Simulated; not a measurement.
Here is the system:

SiO₂:
```cif
data_O4Si2
_chemical_formula_sum 'Si2 O4'
_space_group_name_H-M_alt 'P42/nmc :1'
_space_group_IT_number 137
_space_group_name_Hall 'P 4n 2n -1n'
_cell_length_a 2.82133
_cell_length_b 2.82133
_cell_length_c 8.60539
_cell_angle_alpha 90.000
_cell_angle_beta 90.000
_cell_angle_gamma 90.000
loop_
_space_group_symop_operation_xyz
  'x, y, z'
  '-y+1/2, x+1/2, z+1/2'
  '-x, -y, z'
  'y+1/2, -x+1/2, z+1/2'
  'x+1/2, -y+1/2, -z+1/2'
  '-y, -x, -z'
  '-x+1/2, y+1/2, -z+1/2'
  'y, x, -z'
  '-x+1/2, -y+1/2, -z+1/2'
  'y, -x, -z'
  'x+1/2, y+1/2, -z+1/2'
  '-y, x, -z'
  '-x, y, z'
  'y+1/2, x+1/2, z+1/2'
  'x, -y, z'
  '-y+1/2, -x+1/2, z+1/2'
loop_
_atom_site_label
_atom_site_type_symbol
_atom_site_symmetry_multiplicity
_atom_site_Wyckoff_symbol
_atom_site_fract_x
_atom_site_fract_y
_atom_site_fract_z
_atom_site_occupancy
Si1 Si 2 a 0.00000 0.00000 0.00000 1
O1 O 4 d 0.00000 0.50000 0.09925 1
```

This is the PBEsol-relaxed structure.

**Question.** All from plane-wave PAW PBEsol, unless another level is named. Estimate the HSE06 gap on the PBEsol cell.

**Answer.** 7.04 eV.

**Question.** What about the weight of the conduction-edge state by species (Voronoi cells)?

**Answer.** O 63 %, Si 37 %.

**Question.** Give the valence-band maximum.

**Answer.** on the M–Γ line, 48 % of the way from M.

Space group P4_2/nmc. The cell is a constructed one: a structure type filled with these elements; neither database checked (COD, Materials Project) lists it. It is not the phase usual at ambient conditions (space group No. 92, 152, 154). Symmetry was held in the PBEsol relaxation; phonons on a q-mesh show no instability.

Potentials: the earlier of the program's two PAW sets. The files were generated under PBE; for other functionals the program regenerates the frozen cores, and for LDA and PBEsol the local potential too.
